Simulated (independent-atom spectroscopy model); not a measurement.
RhSe₂: photoelectron survey

Material: RhSe₂, density 8.093 g/cm³ (from a cell in the Crystallography Open Database). Simulated without chemical shifts from Dirac-Slater cross sections, dipole angular factors and TPP-2M paths; analyser transmission is flat. The TPP-2M gap parameter is set to 0, which shortens the paths if the solid is an insulator. At this photon energy non-dipole terms are ignored and TPP-2M is extrapolated. Listed are full shells bound by more than 14 eV, with kinetic energy above 150 eV and area above 1 % of the strongest (a doublet is listed only if both partners pass the cuts on binding and kinetic energy, and then whole if its stronger partner passes 1 %); Auger lines and the 2s levels of N, O and F are left out, and shallow levels are bands in real solids.

Conditions: photon energy 5414.7 eV, 54.7° between source and analyser.

| binding energy (eV) | assignment | relative intensity |
| --- | --- | --- |
| 47.3 | Rh 4p3/2 | 4.2 |
| 50.5 | Rh 4p1/2 | 2.3 |
| 54.6 | Se 3d5/2 | 1.6 |
| 55.5 | Se 3d3/2 | 1.2 |
| 81.4 | Rh 4s | 3.4 |
| 160.7 | Se 3p3/2 | 14.3 |
| 166.5 | Se 3p1/2 | 7.8 |
| 229.6 | Se 3s | 15.2 |
| 307.2 | Rh 3d5/2 | 7.5 |
| 311.9 | Rh 3d3/2 | 5.3 |
| 496.5 | Rh 3p3/2 | 25.0 |
| 521.3 | Rh 3p1/2 | 13.8 |
| 628.1 | Rh 3s | 16.6 |
| 1433.9 | Se 2p3/2 | 88.0 |
| 1474.3 | Se 2p1/2 | 47.5 |
| 1652.0 | Se 2s | 73.0 |
| 3004.0 | Rh 2p3/2 | 100.0 |
| 3146.0 | Rh 2p1/2 | 53.0 |
| 3412.0 | Rh 2s | 41.0 |

Q: How do the shares of the listed intensity compare with the atomic fractions?

A: Rh: 52.3 % of the intensity, 33.3 % of the atoms; Se: 47.7 % of the intensity, 66.7 % of the atoms. Subshell cross sections and mean free paths differ from peak to peak.
